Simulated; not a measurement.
HgI$_{2}$ in space group P4_2/nmc (No. 137; Hg on 2b, I on 4d), PBE in a plane-wave PAW code. The conduction-band minimum lies at Γ, with 1 equivalent valley. Second derivatives d²E/dk² of the lowest band at one valley (eV·Å²), along Cartesian directions:

| direction | d²E/dk² |
|---|---|
| [100] | 29.37 |
| [010] | 29.37 |
| [001] | 25.76 |
| [110] | 29.40 |
| [101] | 27.57 |
| [011] | 27.57 |

Problem. Find the principal effective masses, the density-of-states mass and the conductivity mass.

Solution. Off-diagonal terms follow from H_xy = H[110] − (H_xx + H_yy)/2, and m*/mₑ = 7.620 eV·Å² over each eigenvalue: 0.26, 0.26, 0.30. One valley's DOS mass (m₁m₂m₃)^(1/3) = 0.27, conductivity mass 3/(Σ 1/mᵢ) = 0.27 mₑ.

Problem. What effective density of states Nc follows at 300 K for parabolic valleys?

Solution. Nc = 2.509e19 × 1 × (0.27)^(3/2) ≈ 3.5e18 cm⁻³.

The workflow started from an entry of the Crystallography Open Database (COD), which files this formula under 4 space groups. Its standing as an ambient phase is unchecked. The PBE relaxation kept the symmetry of its start; whether a distortion lowers the energy is not shown. The volume lies over 15 % above that of the usual cell of this phase: another minimum, or an error of the functional. A crystal of weakly bound layers computed without a dispersion correction: the cell and the soft elastic constants depend strongly on that. Scalar-relativistic: spin–orbit coupling is off unless named, which matters more the heavier the elements.

Potentials: the later of the program's two PAW sets.

Edges and masses are those of Kohn–Sham bands, whose gap is no quasiparticle gap.
